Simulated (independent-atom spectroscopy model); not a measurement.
# Neutron scattering length density of TiAs

Material: TiAs, density 5.749 g/cm³ (from a cell in the Crystallography Open Database). Computed from tabulated neutron scattering lengths and cross sections; absorption goes as the wavelength, and magnetic scattering is left out.

Wavelength 1.54 Å.

```
Scattering length density                                : 0.905 × 10⁻⁶ Å⁻²
Critical q                                               : 0.00674 Å⁻¹
Absorption coefficient                                   : 0.256 cm⁻¹
Incoherent coefficient                                   : 0.0826 cm⁻¹
N × coherent cross section (no crystal structure)        : 0.195 cm⁻¹
1/e length, absorption and incoherent                    : 29.6 mm
X-ray scattering length density at Cu Kα (rₑNΣf₁, Henke) : 43.1 × 10⁻⁶ Å⁻²
```
